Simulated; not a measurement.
**La on a Ba site in BaBrF, calculated**

All numbers are calculated (PBE, collinear spin where a state has unpaired electrons to hold, no spin-orbit coupling; PAW set soft_2, 420 eV, k-mesh 2×2×2), not measured.

The relaxed host crystal (Kohn–Sham gap 4.87 eV over the whole zone):

```
CELL_PARAMETERS angstrom
4.54147 0.00000 0.00000
0.00000 4.54147 0.00000
0.00000 0.00000 7.59788
ATOMIC_POSITIONS crystal
Ba 0.00000 0.50000 0.80941
Ba 0.50000 0.00000 0.19059
Br 0.50000 0.00000 0.64841
Br 0.00000 0.50000 0.35159
F 0.50000 0.50000 0.00000
F 0.00000 0.00000 0.00000
```

Supercell of 24 atoms, rows of the matrix [[0,-2,0],[2,0,0],[-1,1,1]] times the cell vectors; La on a Ba site at (0.000, 0.500, 0.809) in fractions of the cell above. Atoms are relaxed at the host's cell, from a start shaken by 0.03 Å near the defect; charged cells sit in a uniform background. The cell loses 1 of its 8 Ba, so this is a heavily doped crystal.

The defect was relaxed in the charges +1, 0. Distances from the La atom (Å), by shell of the perfect crystal:

| shell | perfect crystal | state A | state B |
| --- | --- | --- | --- |
| 4 F | 2.69 | 2.40 | 2.51 |
| 5 Br | 3.44 (3.44 to 3.48) | 3.36 (3.32 to 3.54) | 3.38 (3.37 to 3.42) |

| state | moment of the cell (μB) | moment on La (μB) | 4f electrons on La | gap of the cell on the mesh (eV) | carriers |
| --- | --- | --- | --- | --- | --- |
| A | 0.00 | 0.00 | – | 3.84 | none in the bands |
| B | 0.63 | 0.29 | 0.4 | 0.00 | in a band of the host or near its edge |

On this mesh the host's own supercell has a gap of 4.87 eV.

Problem. Which state has which charge?

Solution. A has charge +1; B has charge 0.

At charge 0 a carrier lies in a band of the host or at its edge (levels aligned by the semicore states), so it isn't shown to be bound to the defect (semilocal functionals spread carriers too far and can miss a bound one), and no level is taken from that state.

Problem. Which charge does the defect take as the Fermi level crosses the gap?

Solution. No transition between neighbouring charges can be given. Lowest charge for a Fermi level at the valence band top: +1, at mid gap: +1 (among the charges +1, 0). With the Fermi level at the valence band top the state +1 costs -2.66 eV, and -0.23 eV with the Fermi level at mid gap, which lies 2.43 eV above the valence band top; atoms are taken from and to the elements' standard states, where compounds of them would form first, so a negative cost isn't reached.

No formation energy is given for the neutral state, since the neutral cell holds a carrier in a band.

Relaxed cell at charge +1:

```
BaBrF La_Ba charge 1
1.0
     0.0000   -9.0829    0.0000
     9.0829    0.0000    0.0000
    -4.5415    4.5415    7.5979
La Ba Br F
1 7 8 8
Direct
  0.6628 0.4131 0.8266
  0.1517 0.4021 0.8044
  0.6517 0.9020 0.8044
  0.1552 0.9055 0.8112
  0.5949 0.3452 0.1947
  0.0989 0.3452 0.1947
  0.5949 0.8493 0.1947
  0.0989 0.8492 0.1947
  0.3390 0.5641 0.6538
  0.8138 0.5641 0.6538
  0.3390 0.0893 0.6538
  0.8138 0.0893 0.6538
  0.4301 0.1804 0.3611
  0.9214 0.1717 0.3436
  0.4214 0.6717 0.3436
  0.9312 0.6815 0.3633
  0.7449 0.7215 0.9907
  0.2485 0.7464 0.9980
  0.7449 0.2689 0.9907
  0.2485 0.2513 0.9980
  0.5009 0.9989 0.9980
  0.9961 0.9989 0.9980
  0.5186 0.4952 0.9907
  0.9712 0.4952 0.9907
```

Caveats: semilocal functionals make gaps too small, which shifts levels too; small supercell, so energies and levels can be off by tenths of an eV; one random start near the defect, so other minima are possible; the program doubts the potential alignment, as is usual in cells this small.

Cost: 6 of the runs behind this took 3.8 to 83 s of wall time each (median 19 s), on 8 threads of Arm Neoverse V2. Of these: PBE single point (24 atoms), 4.1 s; PBE cell relaxation (6 atoms), 11 s; PBE phonon run, 27 s; PBE relaxation (2 runs, 24 atoms), 29 to 83 s each. Launch command: `dft run input.yaml --threads 8 --pin off --max-ram 16384MiB --backend cpu --events-out ev --progress --plain --runs-dir out`. The times give a sense of scale, and aren't a controlled comparison. The machines were shared with other jobs. The program was a development build.
